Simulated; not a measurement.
A distorted cell of Hf₂S (space group P6_3/mmc):

```
CELL_PARAMETERS angstrom
      3.30072     0.00000     0.00000
     -1.65036     2.85851     0.00000
      0.00000     0.00000    11.66902
ATOMIC_POSITIONS crystal
  Hf 0.66667 0.33333 0.89876
  Hf 0.33333 0.66667 0.10124
  Hf 0.33333 0.66667 0.39876
  Hf 0.66667 0.33333 0.60124
  S  0.00000 0.00000 0.75000
  S  0.00000 0.00000 0.25000
```

Calculation: PBEsol (plane waves to 420 eV, PAW, scalar-relativistic). k mesh 16×16×4 (Γ-centred), Fermi-Dirac smearing 0.05 eV. The energy includes the smearing's −TS. Compression counts positive. As the atoms are clamped, bonds stretch with the cell, which overstates energies and stresses. With partly filled bands, the response to shear is sensitive to the k mesh, so small differences along c/a are uncertain. Hf2S is run without spin polarisation. Hf2S was relaxed with its symmetry unable to fall. Spin-orbit coupling is left out, though Hf is heavy. This structure of Hf2S comes from the Materials Project and wasn't matched to a measured cell, so whether it has been observed is unchecked.

Task: What is the stress tensor (GPa)?

Result: 
```
    4.4      0.0      0.0
    0.0      4.4      0.0
    0.0      0.0      2.9
```
The pressure, a third of the trace, is 3.9 GPa.

Task: It is the relaxed cell deformed to V/V₀ = 0.973, (c/a)/(c/a)₀ = 1.013, c along z, fractional positions held. What is its energy relative to the relaxed cell?

Result: 7 meV/atom.

(Under strain, the slope of the energy per volume gives the stress and its curvature an elastic modulus.)
